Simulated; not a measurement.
## RuPtN2: computed property card

RuPtN₂:
```
CELL_PARAMETERS angstrom
      1.42387     0.82207     6.41638
     -1.42387     0.82207     6.41638
      0.00000    -1.64415     6.41638
ATOMIC_POSITIONS crystal
  Ru 0.50000 0.50000 0.50000
  Pt 0.00000 0.00000 0.00000
  N  0.89773 0.89773 0.89773
  N  0.10227 0.10227 0.10227
```

Space group R-3m (No. 166); conventional cell a = b = 2.848 Å, c = 19.249 Å, α = β = 90.00°, γ = 120.00°.

Method: PBE in a plane-wave PAW code. The cell and atoms are relaxed at this level. Other levels are named where they apply.

**Cell and energy**

```
Property                                                      Value
-----------------------------------------------------  ------------
Volume per atom                                            11.27 Å³
Density                                                 11.95 g/cm³
Formation energy from the elements (no fitted shifts)  0.44 eV/atom
```

**Electronic structure**

```
Item                                                                         Value
------------------------------------  --------------------------------------------
Electronic character                                             metallic (no gap)
Density of states at the Fermi level  0.99 states/eV per atom (mean over ±0.08 eV)
```

**Magnetism**

```
Item                                               Value
--------------  ----------------------------------------
Magnetic order  non-magnetic (starting moments vanished)
```

The start of the workflow was typed in or built on a structure type; neither database checked (COD, Materials Project) lists it. Its standing as an ambient phase is unchecked. Symmetry was held in the PBE relaxation; its stability against distortions is not shown here. The workflow began spin-polarised and lost its moments. Its formation energy is positive at this level, so the cell may be metastable or incomplete. The references are the lowest solids computed at this level, not always the standard phases (solids in place of the gases). Scalar-relativistic: spin–orbit coupling is off unless named, which matters more the heavier the elements.

Potentials: the later of the program's two PAW sets.
